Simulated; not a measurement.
# YbP: reading a single point

```
CELL_PARAMETERS angstrom
0.00000 2.73261 2.73261
2.73261 0.00000 2.73261
2.73261 2.73261 0.00000
ATOMIC_POSITIONS crystal
Yb 0.00000 0.00000 0.00000
P 0.50000 0.50000 0.50000
```

Method: r2SCAN, no spin polarisation; PAW, plane waves to 500 eV, 7×7×7 Γ-centred mesh, fermi-dirac occupations (width 0.1 eV), atoms fixed.

Is the cell too large or too small?

The pressure is 6.3 GPa (compression positive), so with the atoms held at these fractions the cell would first expand.

What is the formation energy?

-1.40 eV an atom against the elements' usual phases (free molecules for gases, crystals otherwise, with no correction for O₂ or N₂), so it is bound against them; other compounds may still compete. Relaxing would lower it.

What do density and ELF say about some of the short contacts?

Yb–P at 2.73 Å: least valence density 0.30 e/Å³ and ELF 0.20 there. These are pseudo-fields; inside the PAW spheres they differ from the all-electron ones.

Is there a gap?

It is a metal, with about 3 states/eV a cell as the mean within 0.25 eV of the Fermi level, mostly Yb f (63 %) and P p (25 %).

Origin: a known structure type with other elements, at an estimated volume, so it need not be a known compound. Caveats: no spin polarisation, so a magnetic state may lie lower; f levels without a U or exact exchange are poorly placed.

Run time: the run behind this (2 atoms in its input) took 12 s of wall time on one thread (processor not recorded). The program was a development build.
